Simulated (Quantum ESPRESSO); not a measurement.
Field gradients of ZnCd3S4 from PBE PAW (JTH datasets; density from pw.x of a modified build of Quantum ESPRESSO, gradients reconstructed from it by a script). The input of pw.x:

```
&CONTROL
  calculation = 'scf'
  prefix = 'x'
  pseudo_dir = './pseudo'
  outdir = './out'
  tprnfor = .true.
/
&SYSTEM
  ibrav = 0
  nat = 8
  ntyp = 3
  ecutwfc = 40
  ecutrho = 160
  occupations = 'fixed'
  nbnd = 40
/
&ELECTRONS
  conv_thr = 1e-11
/
ATOMIC_SPECIES
Zn 65.380 Zn.GGA_PBE-JTH.UPF
Cd 112.414 Cd.GGA_PBE-JTH.UPF
S 32.060 S.GGA_PBE-JTH.UPF
CELL_PARAMETERS angstrom
    5.759550000000     0.000000000000     0.000000000000
    0.000000000000     5.759550000000     0.000000000000
    0.000000000000     0.000000000000     5.759550000000
ATOMIC_POSITIONS crystal
Zn     0.000000000000     0.000000000000     0.000000000000
Cd     0.000000000000     0.500000000000     0.500000000000
Cd     0.500000000000     0.000000000000     0.500000000000
Cd     0.500000000000     0.500000000000     0.000000000000
S      0.763610000000     0.763610000000     0.236390000000
S      0.763610000000     0.236390000000     0.763610000000
S      0.236390000000     0.236390000000     0.236390000000
S      0.236390000000     0.763610000000     0.763610000000
K_POINTS automatic
4 4 4 0 0 0
```
Geometry: a computed entry of the Materials Project; it was not checked against measured cells. It is ZnCd3S4 in P-43m; whether this form has been observed was not checked. Stability against distortions was not tested.

Vzz is the sum of three terms, each taken along its main axis: the smooth valence density, the ions (nucleus and frozen core) with the augmentation charges of all other spheres, and the all-electron minus smooth density in the atom's own sphere. The split hangs on the datasets.  Cores are frozen. Against all-electron runs on small test molecules, this scheme's |Vzz| missed by −3 % on S. Cd had no test against all-electron runs.

```csv
site,smooth valence density,ions and other spheres,own sphere,Vzz (a.u.)
"Cd (atoms 2, 3, 4)",0.014,-0.023,?,?
"S (atoms 5, 6, 7, 8)",0.009,-0.003,?,?
```

Fill in the missing entries.


- Cd (atoms 2, 3, 4), own sphere: 0.320
- Cd (atoms 2, 3, 4), Vzz (a.u.): 0.311
- S (atoms 5, 6, 7, 8), own sphere: 0.145
- S (atoms 5, 6, 7, 8), Vzz (a.u.): 0.151
